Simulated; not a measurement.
Na$_{2}$S:
```
Na2S
1.0
    0.00000     3.25561     3.25561
    3.25561     0.00000     3.25561
    3.25561     3.25561     0.00000
Na S
2 1
Cartesian
  1.62781   1.62781   1.62781
  4.88342   4.88342   4.88342
  0.00000   0.00000   0.00000
```

Tensor components refer to the Cartesian frame of this cell.

Q: Give the high-frequency dielectric tensor and the Born effective charge tensors of the independent atoms from DFPT, r²SCAN in a plane-wave PAW code.

A: 
ε∞:
```
3.20  0.00  0.00
0.00  3.20  0.00
0.00  0.00  3.20
```
Z* of atom 1 (Na), rows: field, columns: displacement, in e:
```
0.95  0.00  0.00
0.00  0.95  0.00
0.00  0.00  0.95
```
Z* of atom 3 (S), rows: field, columns: displacement, in e:
```
-1.89   0.00   0.00
 0.00  -1.89   0.00
 0.00   0.00  -1.89
```

Static charges for comparison (Bader): Na1 +0.83, S3 -1.66 e. Born charges measure polarisation by displacement and can exceed these by far.

Space group Fm-3m (anti-fluorite). Symmetry was held in the r²SCAN relaxation; of distortions, only those at the zone centre were tested.

Potentials: the later of the program's two PAW sets.
